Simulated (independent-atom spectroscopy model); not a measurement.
## Angle-resolved photoemission from 14 nm Au on MgO

Model calculation of the angle-resolved photoelectron peak ratio of a uniform film on a substrate, with effective attenuation lengths from TPP-2M inelastic mean free paths (nominal band gaps) corrected for elastic scattering by the single-scattering albedo, Dirac-Hartree-Slater cross sections, magic-angle geometry in the dipole approximation. Angles are from the surface normal. Film Au (17.16 g/cm³) on MgO (3.58 g/cm³), photon energy 9251.7 eV, peaks Au 3p3/2 (film) and Mg 1s (substrate).

Attenuation lengths: 4.88 nm for the film peak in the film, 5.84 nm for the substrate peak in the film and 12.8 nm in the substrate.

The ratio is R = R∞·[1 − exp(−d/(L_f cos θ))]/exp(−d/(L_s cos θ)), with L_f and L_s the first two lengths and R∞ = 4.157 the ratio of the bulk signals, which holds the third.

```tsv
emission angle (°)	film/substrate ratio
0	43.1
10	44.8
20	50.8
30	63.8
40	92.7
45	121
50	171
55	270
```
